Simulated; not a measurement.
Bulk modulus and its pressure derivative give the pressure that a small compression needs; a soft, simple solid makes a sensitive pressure gauge, a stiff one a good anvil or seat.

NaCl serves as the reference. Hydrostatic compression by 2 % of the volume (V₀/V = 1.0204), no change of phase.

Levels of theory: B₀, B₀′: r²SCAN, Birch–Murnaghan fit of energy against volume; volume per atom: r²SCAN, relaxed cell.

Model phases, started by placing the elements on a structure type or from a typed cell, with no claim that they are known: Te (β-Sn type). Runs started from generated or typed cells of the structure named: TaC; ZrN; NaCl. Spin–orbit coupling is left out unless named.

Model: linear estimate = B₀ × compression; P = (B₀/B₀′)[(V₀/V)^B₀′ − 1]; modulus under load = B₀ + B₀′P; relative pressure = P/P_ref.

```csv
crystal,B₀ (GPa),B₀′,V (Å³/atom),linear estimate (GPa),Murnaghan pressure (GPa),modulus there (GPa),pressure (relative)
TaC (rock salt),339,4.2,11.10,6.8,4.644,359,8.0
ZrN (rock salt),262,4.3,12.06,5.2,5.528,286,9.5
"NaCl (rock salt), reference",27.5,4.7,22.04,0.55,0.5826,30.2,1.00
Te (β-Sn type),50.2,5.1,31.99,1.0,1.068,55.6,1.83
```

Task: Check the column «Murnaghan pressure (GPa)» against the rules: one row is wrong, and what depends on it inherits the slip. Find and correct it.

Result: The row of TaC shows 4.644. From its own inputs, P = (339/4.2) × (1.0204^4.2 − 1) = 7.145 GPa. Carried on: modulus there: 339 + 4.2 × 7.145 = 369 GPa; relative pressure: 7.145/0.5826 = 12.3. The other rows agree with the rules.

With the correction: Ranking by relative pressure, highest first: TaC (12.3 ± 0.62), ZrN (9.5 ± 0.48), Te (β-Sn type) (1.83 ± 0.092), NaCl (1.00 ± 0.050). The ± follows from allowances picked for this note (B₀ 5 %, B₀′ 0.4), carried to first order and added in quadrature, each row's own inputs moving alone; ≈ joins neighbours closer than their two ± added in quadrature.

B₀′ is the least certain number of such a fit, often by half a unit. Where several phases of a formula are at hand, those over 0.1 eV/atom above the lowest were not drawn (by r²SCAN where it compared them, else by the largest value; a layered or molecular lowest phase counts only with a dispersion term); other phases could lie lower still. The rows are a sample and no shortlist: familiar crystals first, some related and some not, whatever their agreement with measurement; tables with many equal figures were not kept. Limits of the draw: no layered crystals, B₀′ of 2 to 8; no unfamiliar magnets, and cubic perovskites only if shown or known to be stable. As a rule kept out of such tables: 4f compounds, open-shell compounds run without a Hubbard term, cells found unstable in the tests at hand, cells close to a higher symmetry, and runs set to a pressure or over 12 % in volume from the crystal's fullest run.
